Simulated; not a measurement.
**CmPd, relaxed from a CuAu-type start to space group Pm-3m (read at 0.02 Å)**

Level of theory: DFT, PBE+U (U_eff = 4 eV on Cm 5f), scalar-relativistic, collinear spin; plane waves to 420 eV with PAW datasets, 8×8×8 k-mesh, Gaussian smearing of 0.05 eV. The datasets are the program's generated set soft_2.

```cif
data_structure
_symmetry_space_group_name_H-M 'P 1'
_symmetry_Int_Tables_number 1
_cell_length_a 3.5910
_cell_length_b 3.5910
_cell_length_c 3.5888
_cell_angle_alpha 90.000
_cell_angle_beta 90.000
_cell_angle_gamma 90.000
_cell_volume 46.28
loop_
_atom_site_label
_atom_site_type_symbol
_atom_site_fract_x
_atom_site_fract_y
_atom_site_fract_z
_atom_site_occupancy
Cm1 Cm 0.00000 0.00000 0.00000 1
Pd1 Pd 0.50000 0.50000 0.50000 1
```

This is a trial structure made by placing the elements on a prototype's sites, so it needn't be the stable form.

Magnetic state: ferromagnetic, site spin moments Cm 7.00; Pd 0.07 μB.

Path: Γ–X–M–Γ–Z–R–A–Z | X–R | M–A, with Γ = (0.000, 0.000, 0.000), X = (0.000, 0.500, 0.000), M = (0.500, 0.500, 0.000), Z = (0.000, 0.000, 0.500), R = (0.000, 0.500, 0.500), A = (0.500, 0.500, 0.500) in reciprocal vectors of the calculation's cell.

Is it a metal or an insulator, and if it has a gap, where are the band edges on this path?

A metal: bands cross the Fermi level.

Bands as a text map, energy in eV from the Fermi level (dashes), each leg drawn with the same width, + spin up, o spin down, # both:
```
  4.71 |   o  +++++     o++ +   o  +++++    +  o+ o +   ++++++ o    +  o+ o
  4.32 |           #+++++ooo+           #+++    +   +o+#      ++++++    +  
  3.93 |  + o     o  + +       + o     o  +   o  + + ++       o +     o  + 
  3.54 |     o      +   + o+      o      +        +   o      o +          +
  3.14 |   +  o  oo#oooooo      +  o  oo#ooooo +       +o   oooooooooo +   
  2.75 |   o#ooooo#oooooo###    ooooooo#ooooooooooooo#oooooooo#oooooooooooo
  2.36 |oooo#oooooooooooooooooooo#oooooooooooo#oooooooooooooo#oooooooo#oooo
  1.96 |ooooo+   +###+ +oooooooooo+   +###+  +oo    oooo+   ++##+    +oo   
  1.57 |  oo  +++ o +###+ #o   oo  +++ o +###   oo o  +o+++++ o+o####   oo 
  1.18 |    oo   o + o+o +#      oo   o + o++o    o   o+o   oo   ++++o    o
  0.79 |+++++ ooo +  +   o +++++++ ooo +  +  +       o+  ooo  + o    +     
  0.39 |   + o      o  +o +     + o      o    o        +     +  +     o    
  0.00 |----++---+--+---++-------++---+--+----+o----o+--+---+--o------+o---
 -0.39 |      #++  o               #++  o           oo   +++   +           
 -0.79 |       ##o +  o             ##o +  oooo#oo o++oo#####oo  oooooo#oo 
 -1.18 |         +####+#              +####++++++oo####+     +###++++++++oo
 -1.57 |          +     #              +         + ++  o     o           + 
 -1.96 |         o   o#               o   o########o   +     +   ##########
 -2.36 |    ++++#+  #+ ###+      ++++#+  #+      # ##   #+++#  ##        # 
 -2.75 |############     ################       o   ###########         o  
 -3.14 |     o####o##oo####       o####o##ooooo#################ooooooo####
 -3.54 |   o##o####  +++ ##o    o##o####  ++++##    ##########  ++++++##   
 -3.93 |oo##oo++++##o  o#  #ooo##oo++++##o  oo+       ++++++++#oo   oo+    
 -4.32 |+++        ++###+o  ++++        ++###+                 ++####+     
 -4.71 |    o+        +  +o      o+        +                      ++       
 -5.11 |   o              +     o                                          
 -5.50 |+++++++++++++++++++#+++++++++++++++++++++++++++++++++++++++++++++++
 -5.89 | o#+++++++++++++++++o o#+++++++++++++++++++++++++++++++++++++++++++
        Γ      X      M      Γ      Z      R      A      ZX       RM      A
```

No spin–orbit coupling, a notable omission for heavy elements. The run wasn't fully tested for a lower electronic state. Site moments are of spin, integrated over atomic spheres. The moments were started parallel, and the real magnetic order may be another.

Time and hardware: the run behind this (2 atoms in its input, 2 SCF iterations) needed 22 s on 2 threads (processor not recorded). The program was a development build.
